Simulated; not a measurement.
# Phonons of PaS2 in the fluorite structure

Computed with an electronic-structure code (plane waves, PAW, 420 eV cutoff): PBEsol, scalar-relativistic, collinear spin, Gaussian smearing of 0.15 eV. The datasets are the program's generated set soft_2.

```cif
data_structure
_symmetry_space_group_name_H-M 'P 1'
_symmetry_Int_Tables_number 1
_cell_length_a 4.5273
_cell_length_b 4.5273
_cell_length_c 4.5273
_cell_angle_alpha 60.000
_cell_angle_beta 60.000
_cell_angle_gamma 60.000
_cell_volume 65.61
loop_
_atom_site_label
_atom_site_type_symbol
_atom_site_fract_x
_atom_site_fract_y
_atom_site_fract_z
_atom_site_occupancy
Pa1 Pa 0.00000 0.00000 0.00000 1
S1 S 0.25000 0.25000 0.25000 1
S2 S 0.75000 0.75000 0.75000 1
```

The cell came from substitution into a structure type; whether the compound takes it is for experiment to say.

Moments typed, the run going on from the state of an earlier one (μB, in the order of the atoms): 0.84, 0.0, 0.0.

The spin moment ends at 0.92 μB for each cell as shown.

Force constants come from finite displacements in a 2×2×2 supercell (the unit cell's 10×10×10 k-mesh, folded to it); the long-range dipole term is not included. Points in reciprocal vectors of this cell: Γ = (0.000, 0.000, 0.000), X = (0.500, 0.000, 0.500), U = (0.625, 0.250, 0.625), K = (0.375, 0.375, 0.750), L = (0.500, 0.500, 0.500), W = (0.500, 0.250, 0.750).

Frequencies at the named points (cm⁻¹, imaginary ones negative):
```
point                           ω (cm⁻¹)
    Γ      0 0 0 217 217 217 279 279 279
    X  72 72 125 174 197 197 285 285 308
    U  73 86 107 183 209 214 276 279 303
    K  73 86 107 183 209 214 276 279 303
    L  64 64 105 243 243 245 254 259 259
    W   74 98 98 183 191 247 247 293 302
```

(1) Is the structure dynamically stable along this path, and where does the spectrum end?

(2) What does the harmonic approximation give for the vibrational free energy, entropy and heat capacity?

Answers:

(1) Yes: no branch is imaginary beyond numerical noise. The highest frequency is 308 cm⁻¹, at X. Points that don't fit the supercell are interpolated.

(2) Zero-point energy 35.4 meV/atom.
```json
{"T (K)": "100", "F_vib (meV/atom)": "31.1", "S (J/K per mole of atoms)": "10.5", "C_V (J/K per mole of atoms)": "13.9"}
{"T (K)": "200", "F_vib (meV/atom)": "13.5", "S (J/K per mole of atoms)": "22.9", "C_V (J/K per mole of atoms)": "20.9"}
{"T (K)": "300", "F_vib (meV/atom)": "-15.1", "S (J/K per mole of atoms)": "31.8", "C_V (J/K per mole of atoms)": "23.0"}
{"T (K)": "400", "F_vib (meV/atom)": "-51.7", "S (J/K per mole of atoms)": "38.6", "C_V (J/K per mole of atoms)": "23.8"}
{"T (K)": "500", "F_vib (meV/atom)": "-94.6", "S (J/K per mole of atoms)": "43.9", "C_V (J/K per mole of atoms)": "24.2"}
{"T (K)": "600", "F_vib (meV/atom)": "-142.5", "S (J/K per mole of atoms)": "48.4", "C_V (J/K per mole of atoms)": "24.4"}
{"T (K)": "700", "F_vib (meV/atom)": "-194.6", "S (J/K per mole of atoms)": "52.2", "C_V (J/K per mole of atoms)": "24.6"}
{"T (K)": "800", "F_vib (meV/atom)": "-250.4", "S (J/K per mole of atoms)": "55.4", "C_V (J/K per mole of atoms)": "24.7"}
{"T (K)": "900", "F_vib (meV/atom)": "-309.4", "S (J/K per mole of atoms)": "58.3", "C_V (J/K per mole of atoms)": "24.7"}
{"T (K)": "1000", "F_vib (meV/atom)": "-371.3", "S (J/K per mole of atoms)": "61.0", "C_V (J/K per mole of atoms)": "24.8"}
```

The highest mode, 308 cm⁻¹, is worth 440 K. At 300 K the heat capacity has reached 92 % of the classical limit 3R = 24.9 J/K per mole of atoms.

The crystal is a metal or nearly so; low and unstable modes depend on mesh and smearing.

Cost: 5.2 min on 4 threads of Arm Neoverse V2, with other jobs on the host, peak memory 5.1 GiB.

Spin–orbit coupling, which matters for such heavy elements, is left out. Site moments are of spin, integrated over atomic spheres. No antiparallel order was tried.
